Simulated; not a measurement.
Input:

Input:
```yaml
crystal:
  lattice:
    - [-1.4751089085, 1.4751089085, 1.4751089085]
    - [1.4751089085, -1.4751089085, 1.4751089085]
    - [1.4751089085, 1.4751089085, -1.4751089085]
  atoms:
    - { symbol: V, position: [0.0, 0.0, 0.0] }
kpoints:
  mp_grid: { grid: [19, 19, 19] }
basis: { xc_grid: 2 }
hamiltonian:
  xc: pbe
  dispersion: d3bj
  pseudopotentials: { paw: { folder: ./paw }, kind: paw }
scf:
  occupations: { method: gaussian, width: 0.1 }
relax:
  f_tol: 0.01
  max_steps: 60
  cell: { stress_tol: 0.015 }
output: { eigenvalues: true }
```

Output (shortened):

```
Pseudopotential: V, paw, valence charge 13
Functional definition: PBE
Crystal: 1 atoms, lattice volume = 12.839 Å³
Basis set: ecut = 420 eV, 249 PW (Γ), exchange–correlation on 36×36×36 points (8 copies of the dense FFT grid, shifted against one another)
Bands: 11, of which v1, the nominal top of the filled ones, is band 7 counted from 1 (6 counted from 0)
Symmetry: 48 space group operations
Space group: Im-3m (ITA 229), of the structure as read, at distance tolerance 2.3e-5 Å
k-points: 220 of 6859
SCF iter   1: F=—  HF=-2913.344992 eV  |F-HF|=—  |Δ(HF+E_count)|=         —  Δρ=8.16e-2  dr2=7.85e-1  ethr=3.10e-3  ⟨swp⟩=4.0  Hψ=12051  notcnv=0
preconditioner: auto → none
SCF iter   2: F=—  HF=-2913.145431 eV  |F-HF|=—  |Δ(HF+E_count)|=   2.00e-1  Δρ=4.44e-2  dr2=1.48e-1  ethr=3.10e-3  ⟨swp⟩=2.6  Hψ=6451  notcnv=0  defer=58
SCF iter   3: F=—  HF=-2913.107492 eV  |F-HF|=—  |Δ(HF+E_count)|=   3.79e-2  Δρ=1.25e-2  dr2=5.08e-3  ethr=1.14e-3  ⟨swp⟩=2.8  Hψ=4503  notcnv=0  defer=58
SCF iter   4: F=—  HF=-2913.114620 eV  |F-HF|=—  |Δ(HF+E_count)|=   7.13e-3  Δρ=1.85e-3  dr2=3.73e-4  ethr=3.91e-5  ⟨swp⟩=2.0  Hψ=4648  notcnv=0  defer=58
SCF iter   5: F=—  HF=-2913.114516 eV  |F-HF|=—  |Δ(HF+E_count)|=   1.03e-4  Δρ=8.29e-5  dr2=5.55e-7  ethr=2.87e-6  ⟨swp⟩=2.7  Hψ=3513  notcnv=0  defer=58
SCF iter   6: F=—  HF=-2913.114516 eV  |F-HF|=—  |Δ(HF+E_count)|=   7.55e-7  Δρ=4.15e-6  dr2=7.10e-10  ethr=7.69e-10  ⟨swp⟩=5.7  Hψ=11068  notcnv=0
SCF iter   7: F=-2913.114516 eV  HF=-2913.114516 eV  |F-HF|=2.73e-12  |Δ(HF+E_count)|=  7.05e-11  Δρ=3.01e-7  dr2=3.13e-12  ethr=5.46e-12  ⟨swp⟩=1.0  Hψ=5672  notcnv=0
SCF 1 converged in 7 iterations: F = -2913.114516 eV  dr2 = 3.13e-12
relax step   1: F+E_penalty+E_count = -2913.11451572 eV  Δ(F+E_penalty+E_count) = +0.000e0 eV  max|allowed force component| = 0.000e0 eV/Å  Δτ_max = 0.0000 Å  P = +0.051 GPa  Ω = 12.839 Å³  (7 SCF iters, dr2 threshold 1.00e-7 eV, accepted)
Crystal: 1 atoms, lattice volume = 12.842 Å³
iter 1 solved again at ethr=7.05e-11 eV; its pass at ethr=3.10e-3 eV (dr2=9.17e-9 eV) is discarded
SCF iter   1: F=—  HF=-2913.114510 eV  |F-HF|=—  |Δ(HF+E_count)|=         —  Δρ=1.08e-5  dr2=1.07e-8  ethr=7.05e-11  ⟨swp⟩=2.0  Hψ=15462  notcnv=0
preconditioner: auto → none
SCF iter   2: F=-2913.114512 eV  HF=-2913.114512 eV  |F-HF|=1.29e-9  |Δ(HF+E_count)|=   1.59e-6  Δρ=7.39e-6  dr2=2.69e-9  ethr=5.10e-11  ⟨swp⟩=1.8  Hψ=7645  notcnv=0
SCF 2 converged in 2 iterations: F = -2913.114512 eV  dr2 = 2.69e-9
relax step   2: F+E_penalty+E_count = -2913.11451175 eV  Δ(F+E_penalty+E_count) = +3.971e-6 eV  max|allowed force component| = 0.000e0 eV/Å  Δτ_max = 0.0000 Å  P = +0.002 GPa  Ω = 12.842 Å³  energy of the carried Pulay correction = -4.505e-6 eV  (2 SCF iters, …
Crystal: 1 atoms, lattice volume = 12.842 Å³
iter 1 solved again at ethr=1.77e-10 eV; its pass at ethr=3.10e-3 eV (dr2=2.31e-8 eV) is discarded
SCF iter   1: F=—  HF=-2913.114532 eV  |F-HF|=—  |Δ(HF+E_count)|=         —  Δρ=7.86e-6  dr2=2.88e-9  ethr=1.77e-10  ⟨swp⟩=3.0  Hψ=19536  notcnv=0
preconditioner: auto → none
SCF iter   2: F=—  HF=-2913.114533 eV  |F-HF|=—  |Δ(HF+E_count)|=   1.58e-6  Δρ=2.87e-6  dr2=6.54e-10  ethr=2.22e-11  ⟨swp⟩=2.0  Hψ=3566  notcnv=0
SCF iter   3: F=—  HF=-2913.114533 eV  |F-HF|=—  |Δ(HF+E_count)|=  1.80e-10  Δρ=1.77e-6  dr2=1.25e-10  ethr=5.03e-12  ⟨swp⟩=2.4  Hψ=3817  notcnv=0
SCF iter   4: F=—  HF=-2913.114533 eV  |F-HF|=—  |Δ(HF+E_count)|=  1.81e-10  Δρ=3.02e-7  dr2=1.02e-11  ethr=9.63e-13 (applied; sched 1.00e-12)  ⟨swp⟩=3.0  Hψ=3914  notcnv=0
SCF iter   5: F=-2913.114533 eV  HF=-2913.114533 eV  |F-HF|=0.00e0  |Δ(HF+E_count)|=  9.09e-13  Δρ=4.65e-8  dr2=2.43e-13  ethr=1.00e-12  ⟨swp⟩=2.8  Hψ=7744  notcnv=0
SCF 3 converged in 5 iterations: F = -2913.114533 eV  dr2 = 2.43e-13
relax step   3: F+E_penalty+E_count = -2913.11453344 eV  Δ(F+E_penalty+E_count) = -2.169e-5 eV  max|allowed force component| = 0.000e0 eV/Å  Δτ_max = 0.0000 Å  P = +0.001 GPa  Ω = 12.842 Å³  stress off target by 9.86e-4 GPa  SCF on the basis re-selected at …
basis re-selected at this cell: Δ(F+E_penalty+E_count) = -2.169e-5 eV, ΔP = -0.001 GPa vs the last step
SCF converged after 5 iterations
Stability not checked: this state was not tested for a lower state beside it, because too few of the mixer's solves of this state at the end of the SCF gave a …
Free energy (F): -2913.114533 eV
Harris-Foulkes:  -2913.114533 eV  (|F-HF|=0.00e0)
Internal energy: -2913.106625 eV  (E = F + TS)
E sigma→0 (E₀):  -2913.110579 eV
Entropy (-TS):   -0.007909 eV (-7.909 meV/atom)
Fermi energy:    17.500454 eV
--- Per-component energies (eV) ---
  E_band       = -131.470736
  E_kinetic    = 297.032612
  E_local      = -947.070118  (includes V_loc(G=0)·N_el)
  E_nonlocal   = 82.069731
  E_hartree    = 397.684612
  E_xc         = -115.625114
  E_vxc        = -146.340712  (∫ρ·V_xc dr)
  E_paw        = -1125.666609  (= ΣΔE_a)
  E_vpaw       = -212.532572  (= ΣTr[D̂ρ^β])
  E_aug_tail   = 0.001118  (compensation charges beyond the density's cutoff)
  E_ewald      = -1500.818969
  E_disp       = -0.713887  (pairwise vdW)
  E_smearing   = -0.007909  (= −TS)
  E_closure    = 0.000000  (closes the sum)
  Σ components = -2913.114533   (vs F -2913.114533, Δ=0.00e0)
  [band-id]    e_kinetic+e_local+e_nonlocal+2·e_hartree+e_vxc+e_vpaw+e_augmentation_tail = -131.470717   (vs E_band -131.470736, Δ=1.92e-5)
--- Forces (eV/Å), atoms counted from 1 ---
  atom   1  V      0.00000000     0.00000000     0.00000000
  max |Σ_I F_I| component: 0.0 eV/Å
--- Stress (GPa, compression-positive) ---
        0.000986       0.000000       0.000000
        0.000000       0.000986       0.000000
        0.000000       0.000000       0.000986
  P = ⅓ Tr σ = 0.0010 GPa (0.010 kbar)
--- Band table (eV; the first three rows and the last of 220) ---
  k-point 0: bands = ["-46.1364", "-19.3512", "-19.3512", "-19.3512", "10.8065", "17.9231", "17.9231", "17.9231", "20.0622", "20.0622", "38.4264"]
  k-point 1: bands = ["-46.1300", "-19.3811", "-19.3602", "-19.3515", "10.9238", "17.8715", "17.9128", "18.0089", "20.0011", "20.0656", "38.2352"]
  k-point 2: bands = ["-46.1116", "-19.4670", "-19.3862", "-19.3522", "11.2664", "17.7251", "17.8670", "18.2613", "19.8559", "20.0775", "37.6610"]
  k-point 219: bands = ["-45.7365", "-20.0629", "-20.0572", "-20.0572", "14.3086", "14.3129", "21.3738", "21.3738", "21.4423", "27.9204", "28.3277"]
--- Relaxed structure (2 steps of the walk, 2 accepted, 1 SCFs on fresh bases) ---
  F+E_penalty+E_count = -2913.11453344 eV   max|allowed force component| = 0.000e0 eV/Å   (the final SCF, on the basis selected at the relaxed cell)
  cell:  # Å, volume = 12.8422 Å³
    - [-1.475231300789902, 1.475231300789902, 1.475231300789902]
    - [1.475231300789902, -1.475231300789902, 1.475231300789902]
    - [1.475231300789902, 1.475231300789902, -1.475231300789902]
  atoms:
    - { symbol: V, position: [0.0, 0.0, 0.0] }
```

Cost: about 8 core-seconds (a rough figure) on shared cores.

The cell was relaxed with PBE+D3(BJ) under the symmetry of its start. The run is not spin-polarised. The pairwise dispersion correction was not fitted to metals.

Potentials: the earlier of the program's two PAW sets.

The program is a plane-wave DFT code.
